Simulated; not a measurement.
ZrMnF$_{6}$:
```
CELL_PARAMETERS angstrom
      0.00000     4.11653     4.11653
      4.11653     0.00000     4.11653
      4.11653     4.11653     0.00000
ATOMIC_POSITIONS crystal
  Zr 0.50000 0.50000 0.50000
  Mn 0.00000 0.00000 0.00000
  F  0.74466 0.25534 0.25534
  F  0.25534 0.74466 0.74466
  F  0.25534 0.74466 0.25534
  F  0.74466 0.25534 0.74466
  F  0.25534 0.25534 0.74466
  F  0.74466 0.74466 0.25534
```
The run started spin-polarised and ended ferromagnetic, with 5.0 μB per cell.

Relaxed with r²SCAN. Special points in fractions of this cell's reciprocal vectors: Γ (0.000, 0.000, 0.000); X (0.500, 0.000, 0.500); U (0.625, 0.250, 0.625); K (0.375, 0.375, 0.750); L (0.500, 0.500, 0.500); W (0.500, 0.250, 0.750).

Question: List the band energies nearest the valence-band maximum at these points for plane-wave PAW r²SCAN.

Answer: In eV from the valence-band maximum; about four levels below and three above (degenerate sets whole), none deeper than 8.9 eV; points with the same levels are listed once.

| k | below | above |
|---|---|---|
| Γ ↑ | -1.37 -1.37 -1.37 -0.44 -0.44 | 3.92 3.92 3.92 |
| X ↑ | -1.15 -1.15 -0.44 -0.26 | 3.92 3.98 3.98 |
| U ↑ | -1.17 -1.17 -0.24 -0.22 | 3.91 3.95 3.97 |
| L ↑ | -1.21 -1.21 0.00 0.00 | 3.84 3.91 3.91 |
| W ↑ | -1.23 -1.23 -1.15 -0.30 -0.16 | 3.92 3.92 3.98 |
| Γ ↓ | -4.43 -4.43 -4.43 -3.88 -3.88 -3.88 | 3.46 3.46 3.46 |
| X ↓ | -4.52 -4.42 -4.42 -3.89 | 3.49 4.02 4.02 |
| U ↓ | -4.41 -4.40 -4.28 -3.98 | 3.68 3.98 4.00 |
| L ↓ | -4.23 -4.20 -4.20 -4.09 | 3.89 3.96 3.96 |
| W ↓ | -4.58 -4.58 -4.57 -4.09 -4.09 | 3.82 3.82 4.02 |

Space group Fm-3m. The first step of the workflow began from a Materials Project structure, measured or hypothetical; the Crystallography Open Database copy checked does not list it. Whether it is the stable phase at ambient conditions was not checked. The r²SCAN relaxation kept the symmetry of its start; its stability against distortions is not shown here. The final state is ferromagnetic, chosen from 3 collinear starts compared on coarse meshes (the two antiferromagnetic ones came out marginally lower, which counted as a tie, and ties went to the first), not a proven ground state. Other orbital occupations within this spin state were not tried. No Hubbard U is applied. Scalar-relativistic: spin–orbit coupling is off unless named, which matters more the heavier the elements.

Potentials: the later of the program's two PAW sets.
